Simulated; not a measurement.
Memo: Solids that conduct heat least

When phonons scatter at every half wavelength, the thermal conductivity falls to a floor that sound speeds and atom density alone fix. The reference row is MgO. High-temperature limit of the Cahill–Pohl model. A layer 10 nm thick carries 2 GW/m².

Methods, by column: v_l, v_t, Young's modulus: r²SCAN, elastic tensor, Hill average; volume per atom: r²SCAN, relaxed cell; gap: r²SCAN.

Runs started from generated or typed cells of the structure named: CdS; MgS; MgO; 3C-SiC. Over 15 meV/atom above the lowest phase of their formula at hand: MgS (31 meV/atom, r²SCAN). Spin–orbit coupling is left out unless named; it moves the gap of CdS by under 0.05 eV.

Working rules: κ_min = k_B n^(2/3)(v_l + 2v_t)/2.48 = 0.5567 (v_l + 2v_t)/V^(2/3); drop = flux × thickness/κ_min; relative value = κ_min/κ_min,ref.

CdS (zinc blende) has v_l 4.20 km/s, v_t 1.90 km/s, volume per atom 25.38 Å³/atom, Young's modulus 46.8 GPa, gap 1.54 eV. That gives κ_min = 0.5567 × (4.20 + 2 × 1.90)/25.38^(2/3) = 0.516 W/(m·K); temperature drop: 2 GW/m² × 10 nm/0.516 = 39 K; relative κ_min: 0.516/2.779 = 0.19.

MgO (rock salt), the reference, has v_l 9.82 km/s, v_t 6.12 km/s, volume per atom 9.29 Å³/atom, Young's modulus 319 GPa, gap 5.69 eV. That gives κ_min = 0.5567 × (9.82 + 2 × 6.12)/9.29^(2/3) = 2.779 W/(m·K); temperature drop: 2 GW/m² × 10 nm/2.779 = 7.2 K; relative κ_min: 2.779/2.779 = 1.00.

3C-SiC has v_l 12.44 km/s, v_t 7.94 km/s, volume per atom 10.33 Å³/atom, Young's modulus 470 GPa, gap 1.71 eV. That gives κ_min = 0.5567 × (12.44 + 2 × 7.94)/10.33^(2/3) = 3.324 W/(m·K); temperature drop: 2 GW/m² × 10 nm/3.324 = 6.0 K; relative κ_min: 3.324/2.779 = 1.20.

MgS (zinc blende) has v_l 6.54 km/s, v_t 3.21 km/s, volume per atom 22.69 Å³/atom, Young's modulus 56.9 GPa, gap 4.14 eV. By the same steps, κ_min 0.900 W/(m·K), temperature drop 22 K, relative κ_min 0.32.

α-quartz SiO2 has v_l 6.07 km/s, v_t 4.09 km/s, volume per atom 12.62 Å³/atom, Young's modulus 95.7 GPa, gap 6.60 eV. By the same steps, κ_min 1.464 W/(m·K), temperature drop 14 K, relative κ_min 0.53.

In order of relative κ_min, lowest first: CdS (0.19 ± 0.0041), MgS (0.32 ± 0.0072), α-quartz SiO2 (0.53 ± 0.012), MgO (1.00 ± 0.022), 3C-SiC (1.20 ± 0.027). The ± follows from allowances picked for this note (v_l 3 %, v_t 3 %, volume per atom 1 %), carried to first order and added in quadrature, each row's own inputs moving alone; ≈ joins neighbours closer than their two ± added in quadrature. On this figure 3 of 4 candidates do clearly better than the reference.

Decision: CdS comes first by relative κ_min. This holds for the figure and assumptions above, and the caveats below decide whether it survives in a device.

κ_min estimates the floor for disordered forms near or above the Debye temperature; it is no prediction for the crystal, which as a rule conducts more, and far more where bonds are stiff. Only crystals with gaps over 1.2 eV at this level were drawn, so that electrons carry little heat when undoped. Where several phases of a formula are at hand, those over 0.1 eV/atom above the lowest were not drawn (by r²SCAN where it compared them, else by the largest value; a layered or molecular lowest phase counts only with a dispersion term); other phases could lie lower still. Crystals of Pb, Bi, Tl or Hg, those whose gap spin–orbit coupling moves by over 0.3 eV, and those of Te, I or Sb with no such test at hand were not drawn. Rows were sampled with a lean to familiar crystals, related or not, whatever their agreement with measurement; tables with many equal figures were not kept. Limits of the draw: no hydrogen; for moduli and speeds, an anisotropy index under 2.5, no layered crystals; no unfamiliar magnets, and cubic perovskites only if shown or known to be stable. As a rule kept out of such tables: 4f compounds, open-shell compounds run without a Hubbard term, cells found unstable in the tests at hand, cells close to a higher symmetry, and runs set to a pressure or over 12 % in volume from the crystal's fullest run.
